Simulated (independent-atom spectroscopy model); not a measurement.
X-ray fluorescence of V₃Co₂₀B₆

Material: V₃Co₂₀B₆, density 8.211 g/cm³ (from a DFT-relaxed cell). Calculated with the Sherman equation for a thick sample under monochromatic light: primary fluorescence only, ideal detector. Only a fixed set of main lines is modelled (Kα, Kβ; from Sc Lℓ, Lη, Lα, Lβ1-4,6,15, Lγ1-3; from Gd Mα and Mβ, which are rough), and Siegbahn partners within 80 eV are merged at their weighted mean. Lines under 1 keV or 0.3 % are left out.

Input settings:

```yaml
task: "xrf"
elements: ["V", "Co", "B"]
counts: [3, 20, 6]
density: 8.211   # g/cm^3
photon_energy: 12.0   # keV
incidence_angle: 30   # deg
take_off_angle: 60   # deg
```

Conditions: 12 keV photons, incidence 30°, take-off 60° from the surface.

```
energy (keV)  assignment  relative intensity  depth (μm)
       4.950     V Kα1,2                 4.7         3.2
       5.427     V Kβ1,3                0.69         3.6
       6.925    Co Kα1,2               100.0         3.9
       7.649    Co Kβ1,3                14.7         4.2
```

The depth is the 1/e sampling depth of each line in this geometry.

No peak is listed for B: its lines are not excited, lie outside the range or fall under the cut.
